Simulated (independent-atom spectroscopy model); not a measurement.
**MgMn₄ZnS₈: photoelectron survey**

Material: MgMn₄ZnS₈, density 3.514 g/cm³ (from a DFT-relaxed cell). Peak areas are calculated for a homogeneous solid (computed cross sections, dipole angular factors, TPP-2M paths, tabulated binding energies of the elements, no chemical shifts). The TPP-2M gap parameter is set to 0, which shortens the paths if the solid is an insulator. Listed are full shells bound by more than 14 eV, with kinetic energy above 150 eV and area above 1 % of the strongest (a doublet is listed only if both partners pass the cuts on binding and kinetic energy, and then whole if its stronger partner passes 1 %); Auger lines and the 2s levels of N, O and F are left out, and shallow levels are bands in real solids.

Input settings:

```yaml
task: "xps"
elements: ["Mg", "Mn", "Zn", "S"]
counts: [1, 4, 1, 8]
density: 3.514   # g/cm^3
photon_energy: 1253.6   # eV
source_analyser_angle: 54.7   # deg
valence_electrons: 90
tpp_gap_parameter: 0.0   # eV
```

Conditions: photon energy 1253.6 eV, 54.7° between source and analyser.

| binding energy (eV) | assignment | relative intensity |
| --- | --- | --- |
| 47.2 | Mn 3p | 25.5 |
| 49.3 | Mg 2p | 1.7 |
| 82.3 | Mn 3s | 10.7 |
| 88.6 | Mg 2s | 2.5 |
| 88.6 | Zn 3p3/2 | 7.9 |
| 91.4 | Zn 3p1/2 | 4.1 |
| 139.8 | Zn 3s | 3.9 |
| 162.5 | S 2p3/2 | 40.3 |
| 163.6 | S 2p1/2 | 20.6 |
| 230.9 | S 2s | 42.9 |
| 638.7 | Mn 2p3/2 | 100.0 |
| 649.9 | Mn 2p1/2 | 50.9 |
| 769.1 | Mn 2s | 34.1 |
| 1021.8 | Zn 2p3/2 | 27.0 |
| 1044.9 | Zn 2p1/2 | 13.0 |

Problem. How do the shares of the listed intensity compare with the atomic fractions?

Solution. Mn: 57.4 % of the intensity, 28.6 % of the atoms; S: 26.9 % of the intensity, 57.1 % of the atoms; Zn: 14.5 % of the intensity, 7.1 % of the atoms; Mg: 1.1 % of the intensity, 7.1 % of the atoms. Subshell cross sections and mean free paths differ from peak to peak.
